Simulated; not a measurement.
A starting guess for TaTe:

```xyz
2
Lattice="0.0000 2.8046 2.8046 2.8046 0.0000 2.8046 2.8046 2.8046 0.0000" Properties=species:S:1:pos:R:3 pbc="T T T"
Ta     0.0000     0.0000     0.0000
Te     2.8046     2.8046     2.8046
```

Problem. What pressure does PBE in a plane-wave PAW code find here?

Solution. 5.9 GPa.

Problem. Cell and atoms are relaxed under the start's symmetry. What changes?

Solution. The volume grows by 5.3 % and the energy changes by -21 meV/atom; space group Fm-3m. Structure at the end of this first relaxation, on a coarse k-mesh:
```xyz
2
Lattice="0.0000 2.8530 2.8530 2.8530 0.0000 2.8530 2.8530 2.8530 0.0000" Properties=species:S:1:pos:R:3 pbc="T T T"
Ta     0.0000     0.0000     0.0000
Te     2.8530     2.8530     2.8530
```

The start of the workflow was typed in or built on a structure type; neither database checked (COD, Materials Project) lists it. It is a hypothetical rock-salt cell. The cell was relaxed with PBE under the symmetry of its start; its stability against distortions is not shown here. No spin polarisation was allowed. Its formation energy is positive at this level, so it is unstable against separation into the elements. Spin–orbit coupling is left out wherever it is not named.

Potentials: the later of the program's two PAW sets.
